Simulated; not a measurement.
LiBeSb:
```
CELL_PARAMETERS angstrom
      4.16137     0.00000     0.00000
     -2.08069     3.60385     0.00000
      0.00000     0.00000     6.77125
ATOMIC_POSITIONS crystal
  Li 0.00000 0.00000 0.65457
  Li 0.00000 0.00000 0.15457
  Be 0.66667 0.33333 0.50600
  Be 0.33333 0.66667 0.00600
  Sb 0.66667 0.33333 0.88944
  Sb 0.33333 0.66667 0.38944
```

Relaxed with r²SCAN. Special points in fractions of this cell's reciprocal vectors: Γ (0.000, 0.000, 0.000); M (0.500, 0.000, 0.000); K (0.333, 0.333, 0.000); A (0.000, 0.000, 0.500); L (0.500, 0.000, 0.500); H (0.333, 0.333, 0.500).

Problem. List the band energies nearest the valence-band maximum at these points for DFT-r²SCAN with spin–orbit coupling with PAW potentials.

Solution. In eV from the valence-band maximum; about four levels below and three above (degenerate sets whole), none deeper than 8.9 eV; points with the same levels are listed once.

```
k                    below                          above
-  -----------------------  -----------------------------
Γ    -0.07 -0.07 0.00 0.00            1.30 1.30 1.33 1.33
M  -2.86 -2.86 -1.70 -1.70            0.94 0.94 1.95 1.95
K  -3.90 -3.73 -3.73 -3.69  1.31 1.31 4.55 4.55 4.55 4.55
A  -0.93 -0.93 -0.93 -0.93            2.11 2.11 2.11 2.11
L  -2.54 -2.54 -2.54 -2.54            1.48 1.48 1.48 1.48
H  -2.03 -2.03 -1.94 -1.94            1.60 1.60 1.61 1.61
```

Space group P6_3mc. The workflow started from a Materials Project entry (that database holds measured and hypothetical structures alike); the Crystallography Open Database files this formula in space group No. 186, but the cells were not matched. Its standing as an ambient phase is unchecked. Symmetry was held in the r²SCAN relaxation; of distortions, only those at the zone centre were tested.

Potentials: the later of the program's two PAW sets.
